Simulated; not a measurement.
GdN:
```yaml
crystal:
  lattice:
    - [0.00000, 2.48692, 2.48692]
    - [2.48692, 0.00000, 2.48692]
    - [2.48692, 2.48692, 0.00000]
  atoms:
    - { symbol: Gd, position: [0.00000, 0.00000, 0.00000], spin: 7.1 }
    - { symbol: N, position: [0.50000, 0.50000, 0.50000], spin: -0.1 }
```

Relaxed with r²SCAN.

Question: Tabulate the valence density and the electron localisation function along the shortest Gd–N contact (2.49 Å), plane-wave PAW r²SCAN.

Answer: 

```tsv
distance from Gd (Å)	density (e/Å³)	ELF
0.25	11.74	0.45
0.37	9.59	0.72
0.50	6.95	0.83
0.62	4.46	0.85
0.75	2.59	0.81
0.87	1.42	0.70
0.99	0.79	0.47
1.12	0.48	0.22
1.24	0.36	0.14
1.37	0.36	0.23
1.49	0.45	0.48
1.62	0.64	0.71
1.74	0.96	0.80
1.87	1.49	0.81
1.99	2.25	0.76
2.11	3.02	0.59
2.24	3.45	0.30
```

The density is the valence pseudo-density with augmentation charge, so density and ELF within about 1 Å of a nucleus are not all-electron values.

Space group Fm-3m (rock salt). The cell was relaxed with r²SCAN under the symmetry of its start. Magnetic state: ferromagnetic, chosen from 3 collinear starts compared on coarse meshes (ties went to the first, and starts can fall back to one state), not a proven ground state. Caveat: open 4f shells can settle in a state that is not the lowest. Other orbital occupations within this spin state were not tried. No Hubbard U is applied. Scalar-relativistic: spin–orbit coupling is off unless named, which matters more the heavier the elements.

Potentials: the later of the program's two PAW sets.
